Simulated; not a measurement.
Relaxed candidate structures of Sr:

A. I4₁/amd, origin choice 1 (No. 141), tI4, AFLOW prototype A_tI4_141_a (A5, as in Sn); a = b = 7.4358 Å, c = 4.0265 Å, α = β = γ = 90.00°; Sr 4a (0.000, 0.000, 0.000)

B. Fd-3m, origin choice 1 (No. 227), cF8, diamond type; a = 9.7189 Å, b = 9.7189 Å, c = 9.7189 Å, α = 90.00°, β = 90.00°, γ = 90.00°; Sr 8a (0.000, 0.000, 0.000)

C. Pm-3n (No. 223), cP8; a = b = c = 7.6860 Å, α = β = γ = 90.00°; Sr 6c (0.000, 0.500, 0.250); Sr 2a (0.000, 0.000, 0.000)

D. Pm-3m (No. 221), cP1, simple cubic type; a = b = c = 3.809 Å, α = β = γ = 90.00°; Sr 1a (0.000, 0.000, 0.000)

E. Fm-3m (No. 225), cF4, fcc (Cu type); a = b = c = 6.101 Å, α = β = γ = 90.00°; Sr 4b (0.500, 0.500, 0.500)

F. P6/mmm (No. 191), hP3; a = b = 6.9458 Å, c = 4.1263 Å, α = β = 90.00°, γ = 120.00°; Sr 1a (0.000, 0.000, 0.000); Sr 2d (0.333, 0.667, 0.500)

### Question
Put the candidates in order of energy per atom, lowest first, for r2SCAN (plane waves to 500 eV, PAW, scalar-relativistic).

### Answer
E (reference), C (+0.03 eV/atom), F (+0.05 eV/atom), A (+0.25 eV/atom), D (+0.37 eV/atom), B (+1.04 eV/atom)

Probably no minimum, since a slightly shaken restart fell lower: I4₁/amd, tI4, AFLOW prototype A_tI4_141_a (A5, as in Sn) (by 0.25 eV/atom, to I4/mmm); Fd-3m, cF8, diamond type (by 1.04 eV/atom, to Fmmm). 3 runs with a doubtful electronic state, a coarser numerical grid, an end not at rest or a source that can't be used are left out. Each run could gain symmetry but not lose that of its start, so entries can be saddle points. From databases, or of a type measured for this composition: Fm-3m, cF4, fcc (Cu type); the others are generated cells (placed on structure types, drawn at random, substituted or restacked) that were not matched to a known phase here. Energies are at zero temperature and pressure, without zero-point motion. The runs use different k-meshes, so differences are rounded accordingly. No spin polarisation in the result.
